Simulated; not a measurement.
# Two states of CaMnO$_{3}$

```xyz
10
Lattice="0.0000 3.8400 3.8400 3.8400 0.0000 3.8400 3.8400 3.8400 0.0000" Properties=species:S:1:pos:R:3 pbc="T T T"
Mn    0.0000    0.0000    0.0000
Mn    3.8400    3.8400    3.8400
O     1.9200    3.8400    3.8400
O     5.7600    3.8400    3.8400
O     3.8400    1.9200    3.8400
O     3.8400    5.7600    3.8400
O     3.8400    3.8400    1.9200
O     3.8400    3.8400    5.7600
Ca    1.9200    1.9200    1.9200
Ca    5.7600    5.7600    5.7600
```

Method: LDA, with U_eff = 1.56 eV on Mn d (all-electron-ortho-atomic projectors); PAW, plane waves to 420 eV, 5×5×5 Γ-centred mesh, fermi-dirac occupations (width 0.0391 eV), atoms fixed.

State A: Mn1 up, Mn2 down (collinear spin). State B: Mn1 up, Mn2 up (collinear spin).

Task: Compare the two self-consistent states.

Result: State A is lower by 19.4 meV an atom at zero smearing.

```
state  free energy (meV/atom)  largest moment in a small sphere (μB)  net moment (μB/cell)  gap on mesh (eV)  pressure (GPa)  largest force (eV/Å)
    A                     0.0                                   2.40                  0.00              0.44           -22.0                  0.00
    B                    19.1                                   2.50                  6.22             metal           -20.1                  0.00
```

Origin: a known structure type with other elements, at an estimated volume, so it need not be a known compound. Caveats: atoms or cell far from equilibrium; another magnetic order, which this cell may not hold, can open a gap.

Cost: of two timed runs behind this (inputs of 10 atoms), the shorter needed 45 s of wall time and the longer 48 s, on 2 threads (processor not recorded). The program was a development build.
